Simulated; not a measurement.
A starting guess for ZrTa:

```
CELL_PARAMETERS angstrom
      3.45661     0.00000     0.00000
      0.00000     3.45661     0.00000
      0.00000     0.00000     3.45661
ATOMIC_POSITIONS crystal
  Ta 0.00000 0.00000 0.00000
  Zr 0.50000 0.50000 0.50000
```

### Question
What pressure does r²SCAN (plane waves, PAW) find here?

### Answer
-2.4 GPa.

### Question
Cell and atoms are relaxed under the start's symmetry. What changes?

### Answer
The volume shrinks by 1.8 % and the energy changes by -3 meV/atom; space group Pm-3m. Structure at the end of this first relaxation, on a 10×10×10 k-mesh:
```
CELL_PARAMETERS angstrom
      3.43531     0.00000     0.00000
      0.00000     3.43531     0.00000
      0.00000     0.00000     3.43531
ATOMIC_POSITIONS crystal
  Ta 0.00000 0.00000 0.00000
  Zr 0.50000 0.50000 0.50000
```

The start of the workflow was typed in or built on a structure type; neither database checked (COD, Materials Project) lists it. Its standing as an ambient phase is unchecked. The r²SCAN relaxation kept the symmetry of its start; whether a distortion lowers the energy is not shown. The run is not spin-polarised. Its formation energy is positive at this level, so without thermal effects this ordered cell is unstable against separation into the elements. Scalar-relativistic: spin–orbit coupling is off unless named, which matters more the heavier the elements.

Potentials: the earlier of the program's two PAW sets. The files were generated under PBE; for other functionals the program regenerates the frozen cores, and for LDA and PBEsol the local potential too.
